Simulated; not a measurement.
# Troubleshooting: Cr2O3

The cell (10 atoms) is Cr2O3 in the coordinates of a database entry, unrelaxed (space group R-3c). Forces or pressure are large there, so the entry is far from the computed equilibrium and may be faulty or of a sample under other conditions. Source: COD entry 9014594; it may be a high-temperature, high-pressure or metastable form.

Method: DFT, PBE, PAW, plane waves, scalar-relativistic (development build ahead of 0.2.0).

```yaml
crystal:
  lattice:
    - [2.37800069, 1.37293934, 4.36967]
    - [-2.37800069, 1.37293934, 4.36967]
    - [0.0, -2.74587868, 4.36967]
  atoms:
    - { symbol: Cr, position: [0.8463, 0.8463, 0.8463] }
    - { symbol: Cr, position: [0.6537, 0.6537, 0.6537] }
    - { symbol: Cr, position: [0.1537, 0.1537, 0.1537] }
    - { symbol: Cr, position: [0.3463, 0.3463, 0.3463] }
    - { symbol: O, position: [0.0643, 0.4357, 0.75] }
    - { symbol: O, position: [0.75, 0.0643, 0.4357] }
    - { symbol: O, position: [0.4357, 0.75, 0.0643] }
    - { symbol: O, position: [0.9357, 0.5643, 0.25] }
    - { symbol: O, position: [0.25, 0.9357, 0.5643] }
    - { symbol: O, position: [0.5643, 0.25, 0.9357] }
hamiltonian:
  xc: pbe
  pseudopotentials: { kind: paw }
basis:
  ecutwfc: 420
kpoints:
  mp_grid: { grid: [4, 4, 4] }
scf:
  occupations: { method: fermi_dirac, width: 0.05 }
  lower_state_search: "off"
  algorithm: density_mixing
  max_iter: 60
  mixing: { algorithm: anderson, ndim: 1, beta: 0.7, preconditioner: kerker }
output:
  forces: true
  stress: true
```

The starting density is a sum of atomic densities corrected by a trained network, so it is already close to self-consistency.

A semilocal functional without U tends to delocalise d and f electrons, and can give a metal where the real compound is an insulator. Spin is off, though the compound may be magnetic.

Launched as:
```sh
dft run input.yaml --threads 2 --pin off --max-ram 5120MiB --backend cpu --events-out ev --progress --plain --runs-dir out
```

Time: 9.8 s on 2 threads of Arm Neoverse V2, on a shared host, peak memory 0.36 GiB.

```
SCF iter   1: F=—  HF=-16916.368864 eV  |F-HF|=—  |Δ(HF+E_count)|=         —  Δρ=9.93e-3  dr2=2.74e-2  ethr=1.77e-3  ⟨swp⟩=6.0  Hψ=2505  notcnv=0
SCF iter   2: F=—  HF=-16916.368825 eV  |F-HF|=—  |Δ(HF+E_count)|=   3.96e-5  Δρ=3.30e-3  dr2=2.74e-3  ethr=2.98e-5  ⟨swp⟩=2.2  Hψ=1286  notcnv=0
SCF iter   3: F=—  HF=-16916.369586 eV  |F-HF|=—  |Δ(HF+E_count)|=   7.61e-4  Δρ=1.48e-3  dr2=1.09e-3  ethr=2.98e-6  ⟨swp⟩=2.0  Hψ=995  notcnv=0
SCF iter   4: F=—  HF=-16916.369727 eV  |F-HF|=—  |Δ(HF+E_count)|=   1.41e-4  Δρ=9.32e-4  dr2=5.91e-4  ethr=1.18e-6  ⟨swp⟩=2.0  Hψ=1039  notcnv=0
SCF iter   5: F=—  HF=-16916.369755 eV  |F-HF|=—  |Δ(HF+E_count)|=   2.86e-5  Δρ=7.59e-4  dr2=4.28e-4  ethr=6.43e-7  ⟨swp⟩=2.4  Hψ=1315  notcnv=0
SCF iter   6: F=—  HF=-16916.369771 eV  |F-HF|=—  |Δ(HF+E_count)|=   1.61e-5  Δρ=7.37e-4  dr2=4.16e-4  ethr=4.65e-7  ⟨swp⟩=2.1  Hψ=1307  notcnv=0
SCF iter   7: F=—  HF=-16916.369781 eV  |F-HF|=—  |Δ(HF+E_count)|=   9.40e-6  Δρ=7.43e-4  dr2=3.91e-4  ethr=4.52e-7  ⟨swp⟩=2.0  Hψ=1281  notcnv=0
[... 46 iterations left out ...]
SCF iter  54: F=—  HF=-16916.370729 eV  |F-HF|=—  |Δ(HF+E_count)|=   5.09e-5  Δρ=2.73e-3  dr2=5.25e-3  ethr=4.25e-7  ⟨swp⟩=3.0  Hψ=1759  notcnv=0
SCF iter  55: F=—  HF=-16916.370798 eV  |F-HF|=—  |Δ(HF+E_count)|=   6.83e-5  Δρ=2.80e-3  dr2=5.56e-3  ethr=4.25e-7  ⟨swp⟩=3.0  Hψ=1762  notcnv=0
SCF iter  56: F=—  HF=-16916.370858 eV  |F-HF|=—  |Δ(HF+E_count)|=   6.01e-5  Δρ=2.89e-3  dr2=5.89e-3  ethr=4.25e-7  ⟨swp⟩=3.0  Hψ=1771  notcnv=0
SCF iter  57: F=—  HF=-16916.370926 eV  |F-HF|=—  |Δ(HF+E_count)|=   6.87e-5  Δρ=2.97e-3  dr2=6.24e-3  ethr=4.25e-7  ⟨swp⟩=3.0  Hψ=1757  notcnv=0
SCF iter  58: F=—  HF=-16916.371019 eV  |F-HF|=—  |Δ(HF+E_count)|=   9.28e-5  Δρ=3.06e-3  dr2=6.60e-3  ethr=4.25e-7  ⟨swp⟩=1.0  Hψ=2566  notcnv=0
SCF iter  59: F=—  HF=-16916.371106 eV  |F-HF|=—  |Δ(HF+E_count)|=   8.69e-5  Δρ=3.14e-3  dr2=6.99e-3  ethr=4.25e-7  ⟨swp⟩=1.0  Hψ=2559  notcnv=0
SCF iter  60: F=—  HF=-16916.371189 eV  |F-HF|=—  |Δ(HF+E_count)|=   8.24e-5  Δρ=3.24e-3  dr2=7.40e-3  ethr=4.25e-7  ⟨swp⟩=1.0  Hψ=2596  notcnv=0
did not converge after 60 iterations: dr2 = 7.40e-3 (threshold 1.00e-7), under the density mixer `anderson` [...]
```

Question: What is going wrong, and which changes make it converge?

Answer: The setting at fault is “linear mixing, β 0.7, Kerker”: with the default settings (MSR1 mixing, preconditioner LDOS) the same cell converges in 6 iterations, with no gap on the k-mesh. Changes that cure it: mixing history raised to 8 (8 iterations); a switch to direct minimisation allowed after 20 iterations, with a limit of 60 (29 iterations). Makes the iteration stable but too slow for the limit: β lowered to 0.175 (not converged after 60 iterations). No help: preconditioner removed (cycles, last residual 7e+03 eV).
